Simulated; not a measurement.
## (110) slab of rutile ZnF2, 19.3 Å thick as cut, bare faces

The calculation used DFT, PBEsol, PAW, plane waves.

Command:

```sh
dft run in.yaml --threads 4 --pin off --max-ram 42750MiB --runs-dir r --events-out ev --progress --plain --backend cuda --devices 0, --max-vram 37GiB
```

The input less its lattice and atoms:

```yaml
kpoints:
  mp_grid: { grid: [6, 3, 1] }
hamiltonian:
  xc: pbesol
scf:
  occupations: { method: fermi_dirac, width: 0.01 }
relax:
  f_tol: 0.03
  max_steps: 80
  escape_saddle: false
  adjacent_minimum: "off"
output:
  forces: true
  eigenvalues: true
  populations: true
  write_density: true
  write_potential: true
  elf: true
  volumetric_format: npy
```

Start:

```
Zn F
1.0
     0.00000    0.00000    3.12862
     4.71712   -4.71712    0.00000
    22.83587   22.83587    0.00000
Zn F
12 24
Direct
  0.00322 0.00117 0.75884
  0.99517 0.49957 0.24282
  0.99980 0.99965 0.34508
  0.99583 0.50184 0.44743
  0.00169 0.99839 0.55229
  0.98703 0.49971 0.65397
  0.50305 0.50052 0.75834
  0.49399 0.99837 0.24150
  0.49912 0.50084 0.34550
  0.50178 0.00162 0.44862
  0.50466 0.50195 0.55172
  0.49498 0.00333 0.65591
  0.00853 0.99795 0.20107
  0.00631 0.49940 0.30530
  0.99362 0.99806 0.40804
  0.00326 0.50056 0.51020
  0.99921 0.00708 0.61312
  0.00540 0.50268 0.71808
  0.00505 0.50112 0.79928
  0.00190 0.99969 0.28207
  0.99493 0.49722 0.38541
  0.00302 0.99833 0.48948
  0.00623 0.49516 0.59281
  0.99762 0.00213 0.69566
  0.50546 0.19687 0.75801
  0.50156 0.69901 0.24143
  0.48825 0.19441 0.34407
  0.49913 0.69771 0.44802
  0.49889 0.19536 0.55050
  0.49521 0.69620 0.65468
  0.50179 0.80439 0.75887
  0.50425 0.30258 0.24240
  0.49893 0.80418 0.34551
  0.50206 0.29844 0.44727
  0.50477 0.79649 0.55221
  0.50327 0.30004 0.65501
```

Steps:

```
 step  energy less the first (eV)  largest force component (eV/Å)
start                       0.000                           1.143
    1                      -0.380                           0.805
    2                      -0.726                           0.109
    3                      -0.731                           0.072
    4                      -0.733                           0.011
```

A structure on the way, about -0.73 eV from the start:

```
Zn F
1.0
     0.00000    0.00000    3.12862
     4.71712   -4.71712    0.00000
    22.83587   22.83587    0.00000
Zn F
12 24
Cartesian
  17.2436 17.2335 0.0028
  7.9531 3.2452 0.0034
  12.5356 3.1084 3.1261
  12.6406 7.9239 3.1263
  17.2703 7.8364 0.0026
  17.3740 12.6485 3.1286
  19.7980 15.0703 1.5660
  10.1112 0.6882 1.5626
  10.2941 5.5841 1.5645
  14.9127 5.4819 1.5649
  14.9959 10.2808 1.5649
  14.9000 14.8933 1.5652
  9.3241 -0.1076 3.1268
  9.3563 4.6409 0.0006
  13.9953 4.5695 3.1286
  14.0593 9.3480 3.1284
  13.9976 13.9890 0.0010
  18.7895 14.0526 0.0028
  20.5847 15.8663 0.0020
  11.1225 1.7050 0.0029
  11.1948 6.4918 3.1282
  15.8437 6.4254 0.0006
  15.9062 11.2043 0.0012
  20.5543 11.1241 0.0014
  18.2753 16.5199 1.5688
  8.6556 2.2050 1.5657
  8.8032 6.9477 1.5622
  13.5325 6.9705 1.5619
  13.5062 11.6596 1.5669
  18.2467 11.6584 1.5655
  21.2604 13.5587 1.5663
  6.9197 3.9567 1.5692
  11.6612 4.0972 1.5627
  11.6839 8.8212 1.5626
  16.3828 8.8017 1.5672
  16.3949 13.5358 1.5646
```

End:

```
Zn F
1.0
     0.00000    0.00000    3.12862
     4.71712   -4.71712    0.00000
    22.83587   22.83587    0.00000
Zn F
12 24
Direct
  0.00049 0.00086 0.75431
  0.00007 0.49891 0.24572
  0.00000 0.99923 0.34225
  0.00013 0.49962 0.45044
  0.00030 0.99993 0.54958
  0.00047 0.50046 0.65779
  0.50057 0.50099 0.76429
  0.50007 0.99886 0.23574
  0.49999 0.49925 0.34798
  0.50013 0.99962 0.44630
  0.50030 0.49991 0.55373
  0.50048 0.00042 0.65206
  0.99999 0.99921 0.20074
  0.00004 0.49938 0.30661
  0.00011 0.99962 0.40607
  0.00024 0.50001 0.51272
  0.00044 0.00070 0.61260
  0.00044 0.50159 0.71953
  0.00058 0.50033 0.79928
  0.00016 0.99857 0.28050
  0.99998 0.49889 0.38743
  0.00017 0.99915 0.48730
  0.00036 0.49937 0.59396
  0.00050 0.99971 0.69342
  0.50064 0.18551 0.76201
  0.49983 0.68330 0.23774
  0.50010 0.19692 0.34459
  0.50012 0.69557 0.44884
  0.50031 0.19592 0.55102
  0.50047 0.69802 0.65521
  0.50039 0.81656 0.76238
  0.50021 0.31435 0.23793
  0.50005 0.80149 0.34470
  0.50012 0.30340 0.44899
  0.50029 0.80374 0.55120
  0.50041 0.30263 0.65556
```

Self-consistency was reached.

Time: 10 s of wall time on one NVIDIA H100 with 4 processor threads, on a host shared with other runs; peak host memory 1.5 GiB.

(1) How much energy did the relaxation gain, and which atom moved most?

Results:

(1) 0.73 eV in 4 steps, from a start with small random displacements; atom 7 (Zn) moved 0.19 Å, the median atom 0.07 Å (drift of the whole cell removed).
